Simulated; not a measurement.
Crystals of one structure type (fluorite or antifluorite type), relaxed and computed with PBE (plane waves, PAW).

```csv
crystal,a (Å),ΔH_f (eV/atom),B₀ by P(V) fit (GPa),spin order and moments (μB)
TiGe2,6.180,0.07,77.5,not spin-polarised
VGe2,6.052,0.26,82.9,ferromagnetic; net 0.74 per atom; largest site about 2.3
CrGe2,6.008,0.24,79.4,ferromagnetic; net 1.07 per atom; largest site about 3.3
MnGe2,5.870,0.13,85.0,ferromagnetic; net 0.78 per atom; largest site about 2.5
Ge2Mo,6.097,0.47,111,not spin-polarised
Ge2Pd,6.077,-0.21,99.5,not spin-polarised
Ge2W,6.130,0.70,117,not spin-polarised
```

Spin orders computed, not proven ground states: VGe2, fluorite or antifluorite type ferromagnetic; CrGe2, fluorite or antifluorite type ferromagnetic; MnGe2, fluorite or antifluorite type ferromagnetic. Constructed cells (a structure type filled with these elements, in neither database checked): TiGe2, fluorite or antifluorite type; VGe2, fluorite or antifluorite type; CrGe2, fluorite or antifluorite type; MnGe2, fluorite or antifluorite type; Ge2Mo, fluorite or antifluorite type; Ge2Pd, fluorite or antifluorite type; Ge2W, fluorite or antifluorite type. All cells were relaxed under the symmetry of their starts (and spin orders); stability against distortions was not tested throughout. Rows with no word on spin ran without spin polarisation. Scalar-relativistic: spin–orbit coupling is off unless named, which matters more the heavier the elements.

Potentials: the later of the program's two PAW sets.

Formation energies count from the lowest solids of the elements computed at the same level, not from gases.
